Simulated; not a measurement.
Problem. Free-standing sheets of CrSnS3, CrSiTe3-type layer and VGe2N4, MA2Z4 (prismatic core, outer Z over the empty site)-type layer are relaxed with DFT-PBE with PAW potentials. Aligned at the vacuum level, what band offsets and what type of junction result?

Solution. CrSnS3: VBM -5.04, CBM -4.82 eV; VGe2N4: VBM -5.78, CBM -5.69 eV. Valence offset 0.74 eV (CrSnS3 higher), conduction offset 0.86 eV (VGe2N4 lower): type III (broken gap).

Mismatch of the primitive lattice constants: 6.272 against 3.005 Å, 108.7 %.

Natural alignment of Kohn–Sham levels: no interface dipole, strain or quasiparticle shift.

Spin orders computed, not proven ground states: CrSnS3, CrSiTe3-type layer ferromagnetic; VGe2N4, MA2Z4 (prismatic core, outer Z over the empty site)-type layer ferromagnetic. All cells were relaxed under the symmetry of their starts (and spin orders); stability against distortions was not tested throughout. Spin–orbit coupling is left out wherever it is not named. Constructed layers (a layer type filled with these elements): CrSnS3, CrSiTe3-type layer; VGe2N4, MA2Z4 (prismatic core, outer Z over the empty site)-type layer.

Potentials: the later of the program's two PAW sets.
